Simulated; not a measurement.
One crystal and one scan (frozen-phonon scan) at two levels, PBE (plane waves to 420 eV, PAW, scalar-relativistic) and PBEsol (plane waves to 420 eV, PAW, scalar-relativistic), each from its own relaxed cell, both on a 7×14×14 k mesh. The cell shown is that of PBE.

Relaxed hypothetical Pd (diamond):

```
CELL_PARAMETERS angstrom
      0.00000     5.80919     5.80919
      2.90459     0.00000     2.90459
      2.90459     2.90459     0.00000
ATOMIC_POSITIONS crystal
  Pd 0.37500 0.75000 0.75000
  Pd 0.87500 0.75000 0.75000
  Pd 0.25000 0.50000 0.50000
  Pd 0.75000 0.50000 0.50000
```

A phonon eigenvector at L = (0.5, 0.0, 0.0) is frozen into this cell: atom i moves by Q times the vector below, so Q is the largest atomic displacement, in Å. The cell is held. (q is in reciprocal vectors of the primitive cell; the cell shown is doubled to hold the pattern.)

| atom | x | y | z |
|---|---|---|---|
| Pd1 | -0.577 | 0.577 | 0.577 |
| Pd2 | 0.577 | -0.577 | -0.577 |
| Pd3 | 0.577 | -0.577 | -0.577 |
| Pd4 | -0.577 | 0.577 | 0.577 |

Pd is run without spin polarisation. Pd was placed on the diamond prototype; in this space group it isn't among the measured cells at hand, so it is a hypothetical phase, unless it forms under other conditions; the measured ambient cells at hand have space group No. 225. Pd was relaxed with its symmetry unable to fall. At both levels other modes at this same L point are imaginary, so the undisplaced structure is a saddle, though it is a minimum along the mode scanned here. With partly filled bands, energies and forces of such displacements shift with the k mesh and the smearing. Both scans cover Q from -0.100 to 0.100 Å.

ΔE (meV/cell), each from the undisplaced structure of its own level:

```csv
Q (Å),PBE,PBEsol
-0.100,47.0,51.6
-0.083,32.6,35.4
-0.067,20.8,withheld
-0.050,11.6,12.5
-0.033,5.2,5.5
-0.017,1.3,1.4
0.000,0.0,0.0
0.017,1.3,1.4
0.033,5.2,5.5
0.050,11.6,12.5
0.067,20.8,withheld
0.083,32.6,35.4
0.100,47.0,51.6
```

Problem. Estimate the PBEsol value at 0.067 from the PBE value there and the ratio of the two levels in the two nearest given rows on that side of the minimum.

Solution. At 0.083 and 0.050 the ratio PBEsol/PBE averages 1.082, which gives 1.082 × 20.8 = 22.5 meV/cell. The calculation gives 22.4 meV/cell, +7.7 % against PBE.

(A displaced cell: forces are minus the slopes of the energy, force constants its curvatures, and phonons follow from these.)
